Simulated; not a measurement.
ScF3 (ReO3 type, Pm-3m), plane-wave PAW PBEsol: ε∞ = 2.25, cell volume 64.98 Å³. Infrared-active transverse modes:

```csv
ω_TO (cm⁻¹),oscillator strength S_xx (e²/amu)
192.3,0.1866
446.8,0.5943
```

Q: Compute the static dielectric constant.

A: Each mode adds (4.921e7/V) S/ω²: 3.82, 2.25. So ε0 = 8.33.

The workflow started from an entry of the Crystallography Open Database (COD, 300 K), which files this formula under 4 space groups. Its standing as an ambient phase is unchecked. Symmetry was held in the PBEsol relaxation; of distortions, only those at the zone centre were tested. The run is not spin-polarised.

Potentials: the later of the program's two PAW sets.
